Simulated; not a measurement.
Given:

SnO:
Space group F-43m (No. 216); a = b = c = 5.3755 Å, α = β = γ = 90.00°

```csv
atom,site,symmetry,x,y,z
O,4d,-43m,0.7500,0.7500,0.7500
Sn,4a,-43m,0.0000,0.0000,0.0000
```
(The calculation used a cell of 2 atoms; values per cell refer to that cell.)

This is the PBEsol-relaxed structure.

### Question
All from plane-wave PAW PBEsol, unless another level is named. Estimate the electronic character.

### Answer
metallic (no gap).

### Question
What about the density of states at the Fermi level?

### Answer
0.24 states/eV per atom (mean over ±0.08 eV).

### Question
What about the formation energy from the elements (no fitted shifts)?

### Answer
-0.78 eV/atom.

### Question
Next, the gap with spin–orbit coupling?

### Answer
none (metallic).

The start of the workflow was typed in or built on a structure type; neither database checked (COD, Materials Project) lists it. It is not the phase usual at ambient conditions (space group No. 129). The PBEsol relaxation kept the symmetry of its start. At this level the phase is mechanically unstable. The volume moved by 16 % from the start of the relaxation. The references are the lowest solids computed at this level, not always the standard phases (solids in place of the gases). Scalar-relativistic: spin–orbit coupling is off unless named, which matters more the heavier the elements.

Potentials: the earlier of the program's two PAW sets. The files were generated under PBE; for other functionals the program regenerates the frozen cores, and for LDA and PBEsol the local potential too.
